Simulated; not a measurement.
Relaxed-ion elastic tensor of B (bcc (W type), Im-3m) in GPa (Voigt order), plane-wave PAW PBEsol; density 2.96 g/cm³, 6.06 Å³ per atom.

```
 -226    475    475    0.0    0.0    0.0
  475   -226    475    0.0    0.0    0.0
  475    475   -226    0.0    0.0    0.0
  0.0    0.0    0.0  -97.1    0.0    0.0
  0.0    0.0    0.0    0.0  -97.1    0.0
  0.0    0.0    0.0    0.0    0.0  -97.1
```

**Question.** Is the crystal mechanically stable?

**Answer.** No: the smallest eigenvalue of C is -701 GPa.

A made-up cell: these elements were put on the sites of a structure type; neither database checked (COD, Materials Project) lists it. It is not the phase usual at ambient conditions (space group No. 166). Symmetry was held in the PBEsol relaxation. At this level the phase is mechanically unstable. As this level gives no gap, shear constants depend on the k-mesh and smearing (Fermi–Dirac, 0.1 eV here).

Potentials: the earlier of the program's two PAW sets. The files were generated under PBE; for other functionals the program regenerates the frozen cores, and for LDA and PBEsol the local potential too.
